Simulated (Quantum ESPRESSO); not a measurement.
## Quadrupole interaction in CO₂ (changed cell)

```
CO2
1.0
    5.06931     0.00000     0.00000
    0.00000     5.06931     0.00000
    0.00000     0.00000     7.23203
C O
4 8
Direct
  0.98879   0.01121   0.75000
  0.48879   0.48879   0.00000
  0.01121   0.98879   0.25000
  0.51121   0.51121   0.50000
  0.68184   0.35061   0.49091
  0.14939   0.18184   0.74091
  0.31816   0.64939   0.99091
  0.85061   0.81816   0.24091
  0.18184   0.14939   0.25909
  0.64939   0.31816   0.00909
  0.81816   0.85061   0.75909
  0.35061   0.68184   0.50909
```
The cell was made here from a computed Materials Project entry: O5 and its equivalents moved by 0.04 Å along (0.87, 0.38, -0.32), space group kept. The parent is CO2 in P4₁2₁2; whether this form has been observed was not checked. Stability against distortions was not tested.

Computed: field gradients by the PAW reconstruction of the field gradient on a scalar-relativistic PBE ground state (a modified build of Quantum ESPRESSO, JTH datasets), 22.5 Ha, k-mesh 5×5×3 through Γ.

| site | site symmetry | Vzz (10²¹ V/m²) | η_Q | ∣C_Q∣ (MHz) |
|---|---|---|---|---|
| C (atoms 1, 2, 3, 4) | 2 | -4.82 | 0.02 | – |
| O (atoms 5, 6, 7, 8, 9, 10, …) | 1 | 8.10 | 0.08 | 5.02 (¹⁷O) |

Quadrupole moments taken as inputs (sizes, barn, from the tables of PySCF and pymatgen): ¹⁷O 0.0256.

Principal values are ordered |Vxx| ≤ |Vyy| ≤ |Vzz|, η = (Vxx − Vyy)/Vzz, and C_Q = eQVzz/h is given by its size. Cores are frozen. Against all-electron runs on small test molecules, this scheme's |Vzz| missed by +9 % on C, −2 to +6 % on O. Static lattice: thermal averaging is not included.
